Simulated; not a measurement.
Generalised stacking fault of Na$_{2}$Se (anti-fluorite) on the {100} plane. The cell below holds the perfect crystal with the plane normal along z; tilting its third vector by the shift puts one fault into each cell, between planes 1.69 Å apart, at fixed cell height.

```yaml
crystal:
  lattice:
    - [4.78859, 0.00000, 0.00000]
    - [0.00000, 4.78859, 0.00000]
    - [2.39429, 2.39429, 10.15813]
  atoms:
    - { symbol: Na, position: [0.91667, 0.41667, 0.08333] }
    - { symbol: Na, position: [0.25000, 0.75000, 0.41667] }
    - { symbol: Na, position: [0.58333, 0.08333, 0.75000] }
    - { symbol: Na, position: [0.41667, 0.91667, 0.08333] }
    - { symbol: Na, position: [0.75000, 0.25000, 0.41667] }
    - { symbol: Na, position: [0.08333, 0.58333, 0.75000] }
    - { symbol: Se, position: [0.00000, 0.00000, 0.91667] }
    - { symbol: Se, position: [0.33333, 0.33333, 0.25000] }
    - { symbol: Se, position: [0.66667, 0.66667, 0.58333] }
```

In-plane vectors a = (4.789, 0.000) Å, b = (0.000, 4.789) Å, area 22.93 Å². The shift is s times the vector a + b (length 6.772 Å), so s = 1 restores the start. The shift is rigid: no atom relaxes. γ = [E(shift) − E(0)] / area.

Level of theory: PBEsol (plane waves to 420 eV, PAW, scalar-relativistic). k mesh 6×6×6 (Γ-centred), Fermi-Dirac smearing 0.05 eV. E is the zero-smearing estimate. Compression counts positive. Faults lie only 10.2 Å apart, and holding the cell height and the atoms raises γ above its relaxed value. Na2Se was relaxed with its symmetry unable to fall. γ is measured from zero shift.

```json
[
 {"shift (Å)": "0.000", "γ·area (meV/cell)": "0", "σ normal to the fault (GPa)": "0.0"},
 {"shift (Å)": "0.564", "γ·area (meV/cell)": "220", "σ normal to the fault (GPa)": "0.6"},
 {"shift (Å)": "1.129", "γ·area (meV/cell)": "754", "σ normal to the fault (GPa)": "2.2"},
 {"shift (Å)": "1.693", "γ·area (meV/cell)": "1170", "σ normal to the fault (GPa)": "3.5"},
 {"shift (Å)": "2.257", "γ·area (meV/cell)": "1131", "σ normal to the fault (GPa)": "3.4"},
 {"shift (Å)": "2.822", "γ·area (meV/cell)": "879", "σ normal to the fault (GPa)": "2.8"},
 {"shift (Å)": "3.386", "γ·area (meV/cell)": "765", "σ normal to the fault (GPa)": "2.6"},
 {"shift (Å)": "3.950", "γ·area (meV/cell)": "879", "σ normal to the fault (GPa)": "2.8"},
 {"shift (Å)": "4.515", "γ·area (meV/cell)": "1131", "σ normal to the fault (GPa)": "3.4"},
 {"shift (Å)": "5.079", "γ·area (meV/cell)": "1170", "σ normal to the fault (GPa)": "3.5"},
 {"shift (Å)": "5.643", "γ·area (meV/cell)": "754", "σ normal to the fault (GPa)": "2.2"},
 {"shift (Å)": "6.208", "γ·area (meV/cell)": "220", "σ normal to the fault (GPa)": "0.6"}
]
```

Key numbers:

| Property | Value |
|---|---|
| Highest computed γ on the line | 817 mJ/m² |
| Position of the highest point | s = 0.250 and s = 0.750 |
| Local minima between the ends | s = 0.500 |
| γ at the local minimum along the line, s = 0.500 | 535 mJ/m² |
| Lower barrier from zero shift into that minimum (unstable fault energy, highest computed point) | 817 mJ/m² |
| Steepest slope dγ/d(shift) before the first maximum (spline) | 7.1 GPa |

(The slope of γ gives the shear force per area between the displaced halves; near zero shift its curvature is an elastic stiffness.)
